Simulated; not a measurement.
Values for one crystal, relaxed and computed with an electronic-structure code at the r²SCAN level (PAW); other levels are named.

- Volume per atom = 11.32 Å³
- Electronic character = metallic (no gap)
- Formation energy from the elements (no fitted shifts) = 0.15 eV/atom
- Density of states at the Fermi level = 0.31 states/eV per atom (mean over ±0.08 eV)
- Bulk modulus (Birch–Murnaghan fit) = 294 GPa
- Pressure derivative B′ = 4.7

Problem. Which of these materials gives this?
A. ZrPt3, Cu3Au type
B. CrIr3, Cu3Au type
C. ScGa3, Cu3Au type
D. Co3W, Cu3Au type

Solution. D, Co3W, Cu3Au type

Space group Pm-3m (Cu3Au type). The first step of the workflow began from a Materials Project structure, measured or hypothetical; the Crystallography Open Database copy checked does not list it. COD files the formula under space group No. 194. Whether it is the stable phase at ambient conditions was not checked. The cell was relaxed with r²SCAN under the symmetry of its start, as lowered by the spin order; its stability against distortions is not shown here. Spin order of the final state: ferrimagnetic, the only order run, not a proven ground state. Other orbital occupations within this spin state were not tried. The references are the lowest solids computed at this level, not always the standard phases. Scalar-relativistic: spin–orbit coupling is off unless named, which matters more the heavier the elements.

Potentials: the later of the program's two PAW sets.
